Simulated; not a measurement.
Starting cell, ZrN (rock salt):

```yaml
crystal:
  lattice:
    - [0.00000, 2.29307, 2.29307]
    - [2.29307, 0.00000, 2.29307]
    - [2.29307, 2.29307, 0.00000]
  atoms:
    - { symbol: N, position: [0.00000, 0.00000, 0.00000] }
    - { symbol: Zr, position: [0.50000, 0.50000, 0.50000] }
```

In this cell atom 1 (N, nearest neighbour Zr at 2.293 Å; its periodic images, 3.2 Å or more away, move with it) is moved by s along Cartesian [110], unit vector (0.707, 0.707, 0.000); all other atoms and the cell stay fixed.

The numbers are results of r2SCAN (plane waves to 500 eV, PAW, scalar-relativistic), not measurements. k mesh 14×14×14 (Γ-centred), Fermi-Dirac smearing 0.05 eV. E stands for the smeared free energy. With partly filled bands, energies and forces of such displacements shift with the k mesh and the smearing. ZrN is run without spin polarisation. ZrN was relaxed with its symmetry unable to fall. ΔE is measured from the undisplaced structure. The last digit holds for this mesh only.

```
s (Å)   ΔE (meV/cell)
------  -------------
-0.230          274.1
-0.184       withheld
-0.138           99.4
-0.092           44.5
-0.046           11.2
0.000             0.0
0.046            11.2
0.092            44.5
0.138            99.4
0.184        withheld
0.230           274.1
```

Q: Fit an even polynomial form (powers 2, 4) to the given rows and predict ΔE at s = 0.184.

A: Least squares on the 9 given rows: ΔE = (5250)·s² + (-1296)·s⁴, in meV/cell with s in Å; root-mean-square residual 0.10 meV/cell. At 0.184 the fit gives 176.3 meV/cell; the calculation gives 175.8 meV/cell, so the interpolation is off by 0.5 (+0.3 %). The quadratic term alone would give 177.7 meV/cell.

(A displaced cell: forces are minus the slopes of the energy, force constants its curvatures, and phonons follow from these.)
